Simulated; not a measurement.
A starting guess for Ta:

```
CELL_PARAMETERS angstrom
     -1.65500     1.65500     1.65500
      1.65500    -1.65500     1.65500
      1.65500     1.65500    -1.65500
ATOMIC_POSITIONS crystal
  Ta 0.00000 0.00000 0.00000
```

Task: What pressure does PBE (plane waves, PAW) find here?

Result: 1.6 GPa.

Task: Cell and atoms are relaxed under the start's symmetry. What changes?

Result: The volume grows by 0.8 % and the energy changes by -1 meV/atom; space group Im-3m. Structure at the end of this first relaxation, on a 14×14×14 k-mesh:
```
CELL_PARAMETERS angstrom
     -1.65939     1.65939     1.65939
      1.65939    -1.65939     1.65939
      1.65939     1.65939    -1.65939
ATOMIC_POSITIONS crystal
  Ta 0.00000 0.00000 0.00000
```

The PBE relaxation kept the symmetry of its start. The run is not spin-polarised. Scalar-relativistic: spin–orbit coupling is off unless named, which matters more the heavier the elements.

Potentials: the later of the program's two PAW sets.
